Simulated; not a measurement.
A relaxed cell of NiO (Fm-3m (No. 225)), relaxed on a k-mesh at least as fine as the one used below. Calculation: r2SCAN (plane waves to 500 eV, PAW, scalar-relativistic). Γ-centred k-mesh 9×9×9 on the run's cell (coarser than for final values), Fermi–Dirac smearing 0.05 eV.

```xyz
2
Lattice="0.0000 2.0943 2.0943 2.0943 0.0000 2.0943 2.0943 2.0943 0.0000" Properties=species:S:1:pos:R:3 pbc="T T T"
O      0.0000     0.0000     0.0000
Ni     2.0943     2.0943     2.0943
```
Spin-polarised start, with parallel moments on Ni.

The atoms are displaced by (Å):

| atom | ux | uy | uz |
|---|---|---|---|
| O1 | 0.105 | -0.201 | 0.094 |
| Ni2 | -0.051 | -0.200 | -0.172 |

What forces (eV/Å) and pressure result?


```csv
atom,Fx,Fy,Fz
O1,-0.59,0.00,-2.06
Ni2,0.59,0.00,2.06
```

Pressure +10.0 GPa.

Estimate the energy cost of the displacement in the harmonic approximation and compare with the calculation.

For a harmonic well ΔE = −½ Σ F·u = 0.320 eV a cell, or 160 meV/atom. The calculated energy relative to the undisplaced cell is +0.12 eV/atom, so anharmonic terms matter at this amplitude.

Spin state reached: ferromagnetic (net 1.00 μB/atom), from parallel starting moments; other spin orders were not run from this start. Real NiO is an antiferromagnetic insulator. No Hubbard U is applied.

The run that gave the undisplaced cell could not lose the symmetry of its start; a randomly shaken copy of 2 atoms returns to this structure.
